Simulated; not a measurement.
KNbO3:
```
CELL_PARAMETERS angstrom
      4.02647     0.00000     0.00000
      0.00000     4.02647     0.00000
      0.00000     0.00000     4.02647
ATOMIC_POSITIONS crystal
  K  0.50000 0.50000 0.50000
  Nb 0.00000 0.00000 0.00000
  O  0.00000 0.50000 0.00000
  O  0.50000 0.00000 0.00000
  O  0.00000 0.00000 0.50000
```

Relaxed with PBE.

### Question
Give the optical modes at the zone centre with their infrared and Raman activity from DFPT, the unnamed program at the PBE level (PAW).

### Answer
Transverse frequencies, without the LO–TO term; a row sums one degenerate level.

```csv
ω (cm⁻¹),degeneracy,IR ((D/Å)²/amu),Raman (Å⁴/amu),activity,symmetry
239i,3,284.16,0,IR,T1u
180,3,5.15,0,IR,T1u
253,3,0.00,0,silent,T2u
465,3,42.68,0,IR,T1u
```

### Question
How high does the top mode go among those that the LO–TO term moves?

### Answer
749 cm⁻¹ for q along x.

Space group Pm-3m (cubic perovskite). This is a known high-temperature phase of the composition, computed here at zero pressure and temperature. The PBE relaxation kept the symmetry of its start. At this level the phase is dynamically unstable (imaginary phonons). No spin polarisation was allowed.

Potentials: the later of the program's two PAW sets.
